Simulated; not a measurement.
Here is the system:

ZrN (rock salt)

```
CELL_PARAMETERS angstrom
      0.00000     2.29307     2.29307
      2.29307     0.00000     2.29307
      2.29307     2.29307     0.00000
ATOMIC_POSITIONS crystal
  N  0.00000 0.00000 0.00000
  Zr 0.50000 0.50000 0.50000
```

Scan: atom 1 (N, nearest neighbour Zr at 2.293 Å; its periodic images, 3.2 Å or more away, move with it) is displaced along Cartesian z, direction (0.000, 0.000, 1.000) in Cartesian axes, by s. The other atoms stay.

Computed with r2SCAN (plane waves to 500 eV, PAW, scalar-relativistic). k mesh 14×14×14 (Γ-centred), Fermi-Dirac smearing 0.05 eV. The energy includes the smearing's −TS. With partly filled bands, energies and forces of such displacements shift with the k mesh and the smearing. ZrN is run without spin polarisation. ZrN was relaxed with its symmetry unable to fall. The zero of ΔE is the undisplaced structure.

The scan covers s from -0.230 to 0.230 Å in 11 points.

### Question
Is this a single well or a double well?

### Answer
A single well with its minimum at or next to zero displacement.

### Question
Is the energy the same for equal positive and negative displacements?

### Answer
Even: the same for both signs. With its periodic images moving along, the atom's site symmetry in this cell is m-3m.

### Question
What is the force constant k = d²E/ds² of this move at s = 0?

### Answer
10.7 eV/Å².

### Question
With two atoms in the cell this is the zone-centre optical mode. What wavenumber follows?

### Answer
489 cm⁻¹.

(For displaced atoms, the force is minus the slope of the energy, and its curvature is a force constant, which sets phonon frequencies.)
